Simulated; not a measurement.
ZnSnN2 (space group Pna2_1)

```
CELL_PARAMETERS angstrom
      5.83359     0.00000     0.00000
      0.00000     6.71310     0.00000
      0.00000     0.00000     5.46672
ATOMIC_POSITIONS crystal
  Zn 0.58300 0.87494 0.99907
  Zn 0.41700 0.12506 0.49907
  Zn 0.91700 0.37494 0.49907
  Zn 0.08300 0.62506 0.99907
  Sn 0.58841 0.37513 0.99934
  Sn 0.41159 0.62487 0.49934
  Sn 0.91159 0.87513 0.49934
  Sn 0.08841 0.12487 0.99934
  N  0.58341 0.37311 0.37942
  N  0.41659 0.62689 0.87942
  N  0.91659 0.87311 0.87942
  N  0.08341 0.12689 0.37942
  N  0.57885 0.87697 0.37217
  N  0.42115 0.12303 0.87217
  N  0.92115 0.37697 0.87217
  N  0.07885 0.62303 0.37217
```

The slice is a (010) plane (indices of the conventional cell) through the point (0.912, 0.875, 0.499) (fractional), spanned by u = [001] and v = [100] in vectors of this cell: u (5.47 Å) and v (5.83 Å, at 90° to u). It covers one period; positions are fractions (u, v).

Level of theory: PBEsol (plane waves to 420 eV, PAW, scalar-relativistic). k mesh 5×4×5. Inside the PAW spheres the values are not all-electron values, and peaks at nuclei hang on which shells count as valence. This structure of ZnSnN2 comes from the Materials Project and wasn't matched to a measured cell, so whether it has been observed is unchecked. ZnSnN2 was relaxed with its symmetry unable to fall.

Q: Around which element is the density of the highest valence band (whole band, smooth part) largest on this plane?

A: N. Mean over a disc round each atom, of radius 0.45 times the shortest bond: N 0.031, Zn 0.003, Sn 0.001 e/Å³.

Q: Around which element is the density of the lowest conduction band (whole band as if filled, smooth part) largest on this plane?

A: N. Mean over a disc round each atom, of radius 0.45 times the shortest bond: N 0.041, Sn 0.012, Zn 0.003 e/Å³.

Q: What is the ELF at the density minimum of the shortest Zn–N line in this plane (2.04 Å)?

A: 0.3.

Q: Predict the map of the electrostatic potential energy of an electron, from the cell's mean on the slice.

A: 
```
|xxxxx0xxxxxxxxx8987520xxxx|
|xxxx002xxxxxxx789886300xxx|
|xxxx014xxxxxx5678887510xxx|
|xx0004676xxx3445678764000x|
|000036787530xx004678752000|
|12356787630xxxxx0467xxxxxx|
|x567888750xxxxxxx055xxxxxx|
|x68888863xxxxxxxxx3xxxxxxx|
|x68999862xxxxxxxxx2xxxxxxx|
|x68999863xxxxxxxxx2xxxxxxx|
|x789998740xxxxxxx04xxxxxxx|
|x789998861xxxxxxx266xxxxxx|
|78889998751xxxxx15787xxxx6|
|77888999876410135789987777|
|77788999988765667899999888|
|77788999999888788999999988|
|77788999999998889999999988|
|77788999999998889999999988|
|77788999999988888999999988|
|76778899999888888899999877|
|55567899999888778899988765|
|11245789998887778888876532|
|00003678887777778888764000|
|xx000467xxxx6778888763000x|
|xxxx014xxxxxxx788876400xxx|
|xxxx002xxxxxxx688876300xxx|
|xxxxx0xxxxxxxxx8887510xxxx|
|xxxxx0xxxxxxxxx8987510xxxx|
```
Scale: ten equal steps from -1.00 (start of '0') to 7.94 (end of '9'), in the order '0123456789'. Values: electrostatic potential energy of an electron, from the cell's mean, in eV. The map has 26 points along u (one character each, u = 0 at the left) and 28 along v (v = 0 in the bottom row). Points within 0.9 Å of a nucleus are blanked (x), as the pseudised field means little there. Values under -1 eV are set to -1. The zero, the cell's mean, hangs on the PAW cores.
